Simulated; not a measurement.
A starting guess for Si₃P₄:

```xyz
14
Lattice="9.2079 0.0000 0.0000 -4.6039 7.9743 0.0000 0.0000 0.0000 3.5183" Properties=species:S:1:pos:R:3 pbc="T T T"
Si    -1.9254     6.1290     0.8796
Si     0.2587     3.2423     0.8796
Si     1.6666     6.5772     0.8796
Si     6.5293     1.8452     2.6387
Si     4.3452     4.7319     2.6387
Si     2.9373     1.3971     2.6387
P      2.8940     0.2472     0.8796
P      7.5468     2.3827     0.8796
P      3.3710     5.3443     0.8796
P      1.7099     7.7271     2.6387
P     -2.9428     5.5916     2.6387
P      1.2329     2.6299     2.6387
P      0.0000     5.3162     0.8796
P      4.6039     2.6581     2.6387
```

Q: What pressure and largest force component does the unnamed program at the PBE level (PAW) find here?

A: 22.9 GPa and 0.54 eV/Å.

Q: Cell and atoms are relaxed under the start's symmetry. What changes?

A: The volume grows by 18.2 % and the energy changes by -261 meV/atom; space group P6_3/m. Structure at the end of this first relaxation, on a coarse k-mesh:
```xyz
14
Lattice="9.7881 0.0000 0.0000 -4.8941 8.4768 0.0000 0.0000 0.0000 3.6802" Properties=species:S:1:pos:R:3 pbc="T T T"
Si    -2.0687     6.5381     0.9200
Si     0.2662     3.4162     0.9200
Si     1.8025     6.9992     0.9200
Si     6.9628     1.9386     2.7601
Si     4.6278     5.0606     2.7601
Si     3.0916     1.4775     2.7601
P      3.4932     0.2218     0.9200
P      7.8495     2.9143     0.9200
P      3.3395     5.3407     0.9200
P      1.4009     8.2550     2.7601
P     -2.9554     5.5625     2.7601
P      1.5545     3.1361     2.7601
P      0.0000     5.6512     0.9200
P      4.8941     2.8256     2.7601
```

A made-up cell: these elements were put on the sites of a structure type; neither database checked (COD, Materials Project) lists it. Whether it is the stable phase at ambient conditions was not checked. Symmetry was held in the PBE relaxation; whether a distortion lowers the energy is not shown.

Potentials: the earlier of the program's two PAW sets.
